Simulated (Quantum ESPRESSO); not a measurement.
**Band energies of SnSe**

```
CELL_PARAMETERS angstrom
      0.00000     2.96546     2.96546
      2.96546     0.00000     2.96546
      2.96546     2.96546     0.00000
ATOMIC_POSITIONS crystal
  Se 0.50000 0.50000 0.50000
  Sn 0.00000 0.00000 0.00000
```

PBE (stringent potentials; pw.x of Quantum ESPRESSO, ONCV potentials, without SOC); path ΓXWKΓLUWLK,UX; energies in eV from the Fermi level.

| k (1/Å) | point | band 19 | band 20 | band 21 | band 22 | band 23 | band 24 | band 25 | band 26 |
|---|---|---|---|---|---|---|---|---|---|
| 0.00 | Γ | -14.49 | -5.23 | -2.63 | -2.63 | -2.63 | 4.18 | 4.18 | 4.18 |
| 0.21 |  | -14.39 | -5.77 | -2.81 | -2.81 | -1.83 | 2.57 | 4.05 | 4.05 |
| 0.53 |  | -13.90 | -6.80 | -3.48 | -3.48 | -2.04 | 1.92 | 3.51 | 4.32 |
| 0.85 |  | -13.30 | -6.90 | -4.88 | -4.04 | -4.04 | 2.72 | 4.93 | 5.06 |
| 1.06 | X | -13.14 | -6.33 | -6.09 | -4.16 | -4.16 | 2.57 | 5.30 | 5.30 |
| 1.46 |  | -13.12 | -7.25 | -5.62 | -4.91 | -1.77 | 1.99 | 3.89 | 5.12 |
| 1.59 | W | -13.11 | -7.35 | -5.29 | -5.29 | -1.11 | 1.22 | 4.55 | 4.55 |
| 1.84 |  | -13.14 | -7.44 | -5.62 | -4.21 | -2.26 | 2.39 | 3.75 | 5.16 |
| 1.96 | K | -13.15 | -7.47 | -5.66 | -3.66 | -2.86 | 3.02 | 3.43 | 5.02 |
| 2.07 |  | -13.19 | -7.75 | -5.41 | -3.38 | -2.36 | 2.54 | 2.76 | 4.90 |
| 2.37 |  | -13.57 | -7.80 | -4.40 | -2.43 | -0.71 | 0.80 | 1.37 | 3.96 |
| 2.68 |  | -14.13 | -6.75 | -3.30 | -2.29 | -1.09 | 1.65 | 2.00 | 3.68 |
| 2.88 |  | -14.40 | -5.78 | -2.80 | -2.52 | -2.08 | 3.21 | 3.30 | 3.96 |
| 3.09 | Γ | -14.49 | -5.23 | -2.63 | -2.63 | -2.63 | 4.18 | 4.18 | 4.18 |
| 3.19 |  | -14.47 | -5.39 | -2.62 | -2.62 | -2.49 | 3.94 | 3.98 | 3.98 |
| 3.50 |  | -14.14 | -6.86 | -2.56 | -2.56 | -1.42 | 2.21 | 2.42 | 2.42 |
| 3.70 |  | -13.78 | -7.87 | -2.47 | -2.47 | -0.83 | 1.21 | 1.50 | 1.50 |
| 4.00 | L | -13.46 | -8.59 | -2.38 | -2.38 | -0.34 | 0.44 | 0.91 | 0.91 |
| 4.33 |  | -13.33 | -8.25 | -4.14 | -2.96 | -1.58 | 1.39 | 1.89 | 3.63 |
| 4.55 |  | -13.19 | -7.72 | -5.36 | -3.47 | -2.52 | 2.67 | 2.96 | 4.90 |
| 4.65 | U | -13.15 | -7.47 | -5.66 | -3.66 | -2.86 | 3.02 | 3.43 | 5.02 |
| 4.90 |  | -13.12 | -7.38 | -5.49 | -4.88 | -1.48 | 1.60 | 4.12 | 4.92 |
| 5.03 | W | -13.11 | -7.35 | -5.29 | -5.29 | -1.11 | 1.22 | 4.55 | 4.55 |
| 5.22 |  | -13.17 | -7.66 | -5.02 | -4.76 | -1.12 | 1.06 | 4.21 | 4.50 |
| 5.40 |  | -13.29 | -8.14 | -4.25 | -3.67 | -1.08 | 0.72 | 2.89 | 3.86 |
| 5.68 |  | -13.45 | -8.56 | -2.63 | -2.45 | -0.12 | -0.10 | 1.03 | 1.54 |
| 5.78 | L | -13.46 | -8.59 | -2.38 | -2.38 | -0.34 | 0.44 | 0.91 | 0.91 |
| 5.94 |  | -13.43 | -8.51 | -3.03 | -2.56 | -0.62 | 0.31 | 1.20 | 2.18 |
| 6.10 |  | -13.33 | -8.25 | -4.14 | -2.96 | -1.58 | 1.39 | 1.89 | 3.63 |
| 6.34 |  | -13.17 | -7.65 | -5.47 | -3.53 | -2.61 | 2.78 | 3.09 | 4.99 |
| 6.43 | K | -13.15 | -7.47 | -5.66 | -3.66 | -2.86 | 3.02 | 3.43 | 5.02 |
| 6.43 | U | -13.15 | -7.47 | -5.66 | -3.66 | -2.86 | 3.02 | 3.43 | 5.02 |
| 6.52 |  | -13.13 | -7.13 | -5.85 | -3.87 | -3.30 | 3.13 | 4.07 | 4.74 |
| 6.80 | X | -13.14 | -6.33 | -6.09 | -4.16 | -4.16 | 2.57 | 5.30 | 5.30 |

Along the path the PBE gap is only about 0.02 eV, below what this setup resolves reliably; no G0W0 run was built on it. Semilocal functionals shrink small gaps, and the order of the bands at the edge may be inverted.

Spin-orbit splittings are left out.

Geometry relaxed with PBEsol.

This is not the ordinary phase of the substance.
